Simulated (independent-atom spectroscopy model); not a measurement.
## K₃LuV₂O₈: electron backscattering and penetration

Material: K₃LuV₂O₈, density 3.854 g/cm³ (from a cell in the Crystallography Open Database). Monte Carlo simulation with 6000 electron tracks, free-atom Dirac elastic cross sections and the Joy-Luo stopping power; no straggling, secondaries or channelling.

Input settings:

```yaml
task: "sem"
elements: ["K", "Lu", "V", "O"]
counts: [3, 1, 2, 8]
density: 3.854   # g/cm^3
beam_energy: [3, 7, 15]   # keV
tilt: 45   # deg
```

Beam tilt 45° from the normal.

| beam (keV) | backscatter coefficient | mean exit energy / beam energy | depth holding 99 % of tracks (nm) | median deposition depth (nm) | radius holding 90 % of exits (nm) |
| --- | --- | --- | --- | --- | --- |
| 3 | 0.35 | 0.69 | 100 | 29 | 64 |
| 7 | 0.37 | 0.71 | 400 | 110 | 240 |
| 15 | 0.38 | 0.73 | 1400 | 390 | 850 |

Run: 0.79 s of CPU time on 1 thread of Intel(R) Xeon(R) Processor @ 2.60GHz (shared host), peak memory 0.87 GiB.
